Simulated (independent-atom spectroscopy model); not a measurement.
# X-ray reflectivity of Sn / W / LiF / Si

Model calculation of the specular X-ray reflectivity by Parratt recursion with Névot-Croce roughness and Henke factors; no beam divergence or background; θ is the grazing angle of incidence, not 2θ. Photon energy 8047.8 eV; layers from the top.

```tsv
layer	density (g/cm³)	thickness (nm)	roughness of its top (nm)
Sn	7.24	2.94	0.72
W	18.79	3.3	0.81
LiF	2.6	30.3	0.46
Si	2.33	substrate	0.31
```

(θ (°), log₁₀ R): (0.080, -0.02), (0.110, -0.02), (0.140, -0.03), (0.170, -0.04), (0.200, -0.05), (0.230, -0.07), (0.260, -0.10), (0.290, -0.13), (0.320, -0.16), (0.350, -0.20), (0.380, -0.24), (0.410, -0.29), (0.440, -0.35), (0.470, -0.42), (0.500, -0.50), (0.530, -0.59), (0.560, -0.69), (0.590, -0.80), (0.620, -0.92), (0.650, -1.05), (0.680, -1.19), (0.710, -1.32), (0.740, -1.46), (0.770, -1.60), (0.800, -1.73), (0.830, -1.84), (0.860, -1.94), (0.890, -2.01), (0.920, -2.08), (0.950, -2.13), (0.980, -2.18), (1.010, -2.22), (1.040, -2.27), (1.070, -2.34), (1.100, -2.40), (1.130, -2.48), (1.160, -2.56), (1.190, -2.66), (1.220, -2.78), (1.250, -2.90), (1.280, -3.04), (1.310, -3.20), (1.340, -3.39), (1.370, -3.60), (1.400, -3.81), (1.430, -4.00), (1.460, -4.13), (1.490, -4.16), (1.520, -4.11), (1.550, -4.01)

The reflectivity stays below one half from 0.44° on. Away from its ends the grid shows 1 minimum deeper than 0.02 in log₁₀ R, and log₁₀ R is -4.0 at 1.55°.
